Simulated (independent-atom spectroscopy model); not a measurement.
## Angle-resolved photoemission from 0.61 nm Zr on InP

Model calculation of the angle-resolved photoelectron peak ratio of a uniform film on a substrate, with effective attenuation lengths from TPP-2M inelastic mean free paths (nominal band gaps) corrected for elastic scattering by the single-scattering albedo, Dirac-Hartree-Slater cross sections, magic-angle geometry in the dipole approximation. Angles are from the surface normal. Film Zr (6.35 g/cm³) on InP (4.81 g/cm³), photon energy 1486.7 eV, peaks Zr 3p3/2 (film) and In 3d5/2 (substrate).

Attenuation lengths: 1.98 nm for the film peak in the film, 1.81 nm for the substrate peak in the film and 1.98 nm in the substrate.

The ratio is R = R∞·[1 − exp(−d/(L_f cos θ))]/exp(−d/(L_s cos θ)), with L_f and L_s the first two lengths and R∞ = 0.8275 the ratio of the bulk signals, which holds the third.

```
emission angle (°)  film/substrate ratio
                 0                 0.308
                10                 0.314
                20                 0.332
                30                 0.366
                40                 0.426
                45                 0.472
                50                 0.533
                55                 0.620
```
